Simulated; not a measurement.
A starting guess for W2N:

```xyz
6
Lattice="4.1411 0.0000 0.0000 0.0000 4.1411 0.0000 0.0000 0.0000 6.3186" Properties=species:S:1:pos:R:3 pbc="T T T"
W      0.0000     0.0000     0.0000
W      2.0705     2.0705     0.0000
W      2.0705     0.0000     1.7060
W      0.0000     2.0705     4.6126
N      2.0705     0.0000     4.4230
N      0.0000     2.0705     1.8956
```

Problem. What pressure and largest force component does PBE (plane waves, PAW) find here?

Solution. -25.3 GPa and 0.24 eV/Å.

Problem. Cell and atoms are relaxed under the start's symmetry. What changes?

Solution. The volume shrinks by 31.2 % and the energy changes by -1797 meV/atom; space group P4/mmm (from P4/nmm). Structure at the end of this first relaxation, on a coarse k-mesh:
```xyz
6
Lattice="4.2132 0.0000 0.0000 0.0000 4.2132 0.0000 0.0000 0.0000 4.2000" Properties=species:S:1:pos:R:3 pbc="T T T"
W      0.0000     0.0000     0.0000
W      2.1066     2.1066     0.0000
W      2.1066     0.0000     2.1001
W      0.0000     2.1066     2.0999
N      2.1066     0.0000     4.2001
N      0.0000     2.1066    -0.0001
```

A made-up cell: these elements were put on the sites of a structure type; neither database checked (COD, Materials Project) lists it. Its standing as an ambient phase is unchecked. The cell was relaxed with PBE under the symmetry of its start; its stability against distortions is not shown here. The run is not spin-polarised. Scalar-relativistic: spin–orbit coupling is off unless named, which matters more the heavier the elements.

Potentials: the later of the program's two PAW sets.
